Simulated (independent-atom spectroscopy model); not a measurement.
**X-ray reflectivity of PbS / Al₂O₃**

Simulated: specular X-ray reflectivity by Parratt recursion with Névot-Croce roughness and Henke factors; no beam divergence or background; θ is the grazing angle of incidence, not 2θ. Photon energy 17479.3 eV; layers from the top.

| layer | density (g/cm³) | thickness (nm) | roughness of its top (nm) |
| --- | --- | --- | --- |
| PbS | 7.32 | 1.75 | 0.55 |
| Al₂O₃ | 3.95 | substrate | 0.43 |

(θ (°), log₁₀ R): (0.100, -0.05), (0.150, -0.93), (0.200, -1.62), (0.250, -2.01), (0.300, -2.31), (0.350, -2.55), (0.400, -2.77), (0.450, -2.98), (0.500, -3.18), (0.550, -3.38), (0.600, -3.58), (0.650, -3.79), (0.700, -4.01), (0.750, -4.24), (0.800, -4.48), (0.850, -4.74), (0.900, -5.02), (0.950, -5.32), (1.000, -5.66), (1.050, -6.05), (1.100, -6.50), (1.150, -7.07), (1.200, -7.76), (1.250, -7.86), (1.300, -7.57), (1.350, -7.43), (1.400, -7.38), (1.450, -7.41), (1.500, -7.48), (1.550, -7.58), (1.600, -7.71), (1.650, -7.87), (1.700, -8.05), (1.750, -8.24), (1.800, -8.45), (1.850, -8.68), (1.900, -8.91)

The reflectivity stays below one half from 0.15° on. Away from its ends the grid shows 1 minimum deeper than 0.02 in log₁₀ R, and log₁₀ R is -8.9 at 1.9°.
